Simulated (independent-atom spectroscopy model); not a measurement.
## X-ray reflectivity of CuO / Al / Cr / In₂O₃ / MgO

Model calculation of the specular X-ray reflectivity by Parratt recursion with Névot-Croce roughness and Henke factors; no beam divergence or background; θ is the grazing angle of incidence, not 2θ. Photon energy 8047.8 eV; layers from the top.

| layer | density (g/cm³) | thickness (nm) | roughness of its top (nm) |
| --- | --- | --- | --- |
| CuO | 6.09 | 3.8 | 0.81 |
| Al | 2.57 | 10.9 | 0.32 |
| Cr | 6.68 | 33.6 | 0.4 |
| In₂O₃ | 7.01 | 24.2 | 0.22 |
| MgO | 3.58 | substrate | 0.46 |

(θ (°), log₁₀ R): (0.060, 0.00), (0.070, 0.00), (0.080, 0.00), (0.090, -0.01), (0.100, -0.01), (0.110, -0.01), (0.120, -0.01), (0.130, -0.01), (0.140, -0.01), (0.150, -0.01), (0.160, -0.01), (0.170, -0.01), (0.180, -0.01), (0.190, -0.02), (0.200, -0.02), (0.210, -0.02), (0.220, -0.02), (0.230, -0.03), (0.240, -0.04), (0.250, -0.05), (0.260, -0.06), (0.270, -0.09), (0.280, -0.14), (0.290, -0.24), (0.300, -0.43), (0.310, -0.59), (0.320, -0.47), (0.330, -0.34), (0.340, -0.28), (0.350, -0.27), (0.360, -0.30), (0.370, -0.35), (0.380, -0.43), (0.390, -0.52), (0.400, -0.58), (0.410, -0.67), (0.420, -0.81), (0.430, -0.90), (0.440, -0.97), (0.450, -1.16)

The reflectivity stays below one half from 0.37° on. Away from its ends the grid shows 1 minimum deeper than 0.02 in log₁₀ R, and log₁₀ R is -1.2 at 0.45°.
